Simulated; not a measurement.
SrGaSnH: relaxation

input.yaml:

```yaml
crystal:
  lattice:
    - [4.534812, 0.005868, 0.016013]
    - [-2.262324, 3.940549, -0.004431]
    - [0.018543, 0.004781, 5.314065]
  atoms:
    - { symbol: Sr, position: [0.991658, 0.003932, 0.008843] }
    - { symbol: Sn, position: [0.31681, 0.64744, 0.469045] }
    - { symbol: H, position: [0.651815, 0.313641, 0.934463] }
    - { symbol: Ga, position: [0.680281, 0.330996, 0.593458] }
kpoints:
  mp_grid: { grid: [5, 5, 4], shift: [0.5, 0.0, 0.5] }
magnetization:
  spin_polarized: false
scf:
  occupations: { method: gaussian, width: 0.0917 }
  lower_state_search: "off"
hamiltonian:
  pseudopotentials: { kind: paw }
  xc: pbe
basis:
  ecutwfc: 420
  fft_grid_basis: typed
relax:
  max_steps: 40
  cell: { p_target: 0.0 }
  f_tol: 0.03
output:
  forces: true
  stress: true
  eigenvalues: true
  bader: true
  populations: true
  elf: true
  write_potential: true
  volumetric_format: npy
  dos:
    e_range: [-12, 8]
    de: 0.05
    projected: { site_lists: { Ga: [Ga], H: [H], Sn: [Sn], Sr: [Sr] } }
  write_density: true
checkpoint:
  read: saved_state
```

Launch command:

```bash
dft run input.yaml --threads 2 --pin off --max-ram 4096MiB --backend cpu --events-out ev --progress --plain --runs-dir out
```

Origin of the cell: a strained cell with displaced atoms, so it need not be a known compound.

The saved state is a converged single point of the same cell.

Excerpt of the output:

```
SCF iter   1: F=—  HF=-13369.047249 eV  Δρ=3.94e-4  dr2=9.97e-5
SCF iter   2: F=—  HF=-13369.047451 eV  Δρ=2.20e-4  dr2=3.25e-5
SCF iter   3: F=—  HF=-13369.047541 eV  Δρ=5.84e-5  dr2=2.82e-6
SCF iter   4: F=—  HF=-13369.047539 eV  Δρ=1.95e-5  dr2=2.88e-7
SCF iter   5: F=-13369.047540 eV  HF=-13369.047540 eV  Δρ=7.35e-6  dr2=3.39e-8
relax step   1: F+E_penalty+E_count = -13369.047540 eV  Δ(F+E_penalty+E_count) = +0.000e0 eV  max|allowed force component| = 8.042e-1 eV/Å  Δτ_max = 0.0000 Å  P = -1.500 GPa  Ω = 95.030 Å³  ( […]
relax step   2: F+E_penalty+E_count = -13369.081478 eV  Δ(F+E_penalty+E_count) = -3.394e-2 eV  max|allowed force component| = 5.393e-1 eV/Å  Δτ_max = 0.1948 Å  P = +1.108 GPa  Ω = 88.232 Å³ […]
relax step   3: F+E_penalty+E_count = -13369.099140 eV  Δ(F+E_penalty+E_count) = -1.766e-2 eV  max|allowed force component| = 5.374e-1 eV/Å  Δτ_max = 0.1842 Å  P = +0.507 GPa  Ω = 90.730 Å³ […]
relax step   4: F+E_penalty+E_count = -13369.153037 eV  Δ(F+E_penalty+E_count) = -5.390e-2 eV  max|allowed force component| = 4.533e-2 eV/Å  Δτ_max = 0.1530 Å  P = +0.429 GPa  Ω = 89.442 Å³ […]
relax step   5: F+E_penalty+E_count = -13369.154504 eV  Δ(F+E_penalty+E_count) = -1.467e-3 eV  max|allowed force component| = 1.647e-2 eV/Å  Δτ_max = 0.0107 Å  P = +0.101 GPa  Ω = 90.214 Å³ […]
relax step   6: F+E_penalty+E_count = -13369.154694 eV  Δ(F+E_penalty+E_count) = -1.896e-4 eV  max|allowed force component| = 4.096e-3 eV/Å  Δτ_max = 0.0068 Å  P = +0.016 GPa  Ω = 90.436 Å³ […]
relax step   7: F+E_penalty+E_count = -13369.153635 eV  Δ(F+E_penalty+E_count) = +1.059e-3 eV  max|allowed force component| = 4.121e-3 eV/Å  Δτ_max = 0.0000 Å  P = +0.011 GPa  Ω = 90.436 Å³  stress off target by 3.58e-2 GPa […]
SCF 7 converged in 6 iterations: F = -13369.153635 eV  dr2 = 3.25e-11
basis re-selected at this cell: Δ(F+E_penalty+E_count) = +1.059e-3 eV, ΔP = -0.005 GPa vs the last step (what re-selecting the basis moved, of the pressure what is left beyond the Pulay corre […]
SCF converged after 6 iterations
Free energy (F): -13369.153635 eV
Harris-Foulkes:  -13369.153635 eV  (|F-HF|=7.28e-12)
Internal energy: -13369.153635 eV  (E = F + TS)
E sigma→0 (E₀):  -13369.153635 eV
Fermi energy:    8.471850 eV
--- Per-component energies (eV) ---
  E_band       = -261.555222
  E_kinetic    = 561.184177
  E_local      = -3930.055715  (includes V_loc(G=0)·N_el)
  E_nonlocal   = 593.964882
  E_hartree    = 1824.594460
  E_xc         = -633.838156
  E_vxc        = -327.783352  (∫ρ·V_xc dr)
  E_paw        = -8820.434127  (= ΣΔE_a)
  E_vpaw       = -808.052992  (= ΣTr[D̂ρ^β])
  E_aug_tail   = -0.001308  (compensation charges beyond the density's cutoff)
  E_ewald      = -2964.567847
  E_smearing   = -0.000000  (= −TS)
  Σ components = -13369.153635   (vs F -13369.153635, Δ=0.00e0)
--- Forces (eV/Å), atoms counted from 1 ---
  atom   1  Sr     0.000530    -0.000914     0.001721
  atom   2  Sn     0.001939     0.001133     0.000085
  atom   3  H      0.001652     0.000229    -0.001183
  atom   4  Ga    -0.004121    -0.000447    -0.000623
  max |Σ_I F_I| component: 6.41e-7 eV/Å
--- Stress (GPa, compression-positive) ---
        0.009196       0.013873      -0.010270
        0.013873       0.023650      -0.007105
       -0.010270      -0.007105      -0.000040
  P = ⅓ Tr σ = 0.0109 GPa (0.109 kbar)
--- Relaxed structure (6 steps of the walk, 6 accepted, 1 SCFs on fresh bases) ---
  F+E_penalty+E_count = -13369.153635 eV   max|allowed force component| = 4.121e-3 eV/Å   (the final SCF, on the basis selected at the relaxed cell)
  cell:  # Å, volume = 90.4361 Å³
    - [4.474970, -0.014105, -0.006325]
    - [-2.249761, 3.894908, 0.000248]
    - [-0.007479, -0.003975, 5.198129]
  atoms:
    - { symbol: Sr, position: [0.992784, -0.009592, 0.003423] }
    - { symbol: Sn, position: [0.327553, 0.657635, 0.456740] }
    - { symbol: H, position: [0.659413, 0.323699, 0.941105] }
    - { symbol: Ga, position: [0.660814, 0.324268, 0.604542] }
--- Löwdin populations: 4 sites ---
  site symbol       q [e]
     0     Sr      8.2818
     1     Sn     14.5437
     2      H      1.2806
     3     Ga     13.6423
  spilling = 0.006622 (of n_electrons = 38.000000)
--- Bader charges: 4 sites ---
  site symbol  charge [e]  shift [e]
     0     Sr      1.3750     0.0000
     1     Sn     -0.7400     0.0001
     2      H     -0.5705     0.0008
     3     Ga     -0.0645     0.0006
  estimated error of the sums over rays = 6.5e-4 e
```

Before:

Space group P1 (No. 1); the run's cell has a = 4.535 Å, b = 4.544 Å, c = 5.314 Å, α = 90.11°, β = 89.60°, γ = 119.79°. Shortest distances: Ga–H 1.81 Å, H–Sr 2.58 Å, Ga–Sn 2.59 Å, Ga–Sr 3.35 Å, Sn–Sr 3.53 Å, H–Sn 3.59 Å.

After:

Space group Cm (No. 8); the run's cell has a = 4.475 Å, b = 4.498 Å, c = 5.198 Å, α = 89.99°, β = 90.16°, γ = 120.19°. Shortest distances: Ga–H 1.75 Å, H–Sr 2.60 Å, Ga–Sn 2.69 Å, Ga–Sr 3.31 Å, Sn–Sr 3.49 Å.

```yaml
Free_energy_lowered_by: 26.5 meV/atom
Volume_change: -4.83 %
Final_pressure: 0.01 GPa
Relaxation_steps_listed: 7
Formation_energy_elements_under_the_same_functional_gases_as_molecules_uncorrected: -0.457 eV/atom
```

Time: 120 s of wall time on 2 CPU thread(s) of a shared host, from a saved density.
